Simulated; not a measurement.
GaP:
```cif
data_GaP
_chemical_formula_sum 'Ga1 P1'
_space_group_name_H-M_alt 'P 1'
_space_group_IT_number 1
_cell_length_a 3.84586
_cell_length_b 3.84586
_cell_length_c 3.84586
_cell_angle_alpha 60.000
_cell_angle_beta 60.000
_cell_angle_gamma 60.000
loop_
_space_group_symop_operation_xyz
  'x, y, z'
loop_
_atom_site_label
_atom_site_type_symbol
_atom_site_fract_x
_atom_site_fract_y
_atom_site_fract_z
_atom_site_occupancy
Ga1 Ga 0.00000 0.00000 0.00000 1
P1 P 0.75000 0.75000 0.75000 1
```

Relaxed with PBEsol. 

Question: HSE06 on this cell (PAW) gives a gap of 2.25 eV. What does PBEsol give?

Answer: 1.45 eV.

Cost on shared cores: the PBEsol run (SCF on a 9×9×9 mesh, then bands and DOS) roughly 11 core-seconds, the HSE06 run (SCF on 7×7×7, then a few points) roughly 70 core-seconds; the tasks are unlike.

Space group F-43m (zinc blende). The cell was relaxed with PBEsol under the symmetry of its start. Scalar-relativistic: spin–orbit coupling is off unless named, which matters more the heavier the elements.

Potentials: the earlier of the program's two PAW sets. The files were generated under PBE; for other functionals the program regenerates the frozen cores, and for LDA and PBEsol the local potential too.

The program is a plane-wave DFT code.
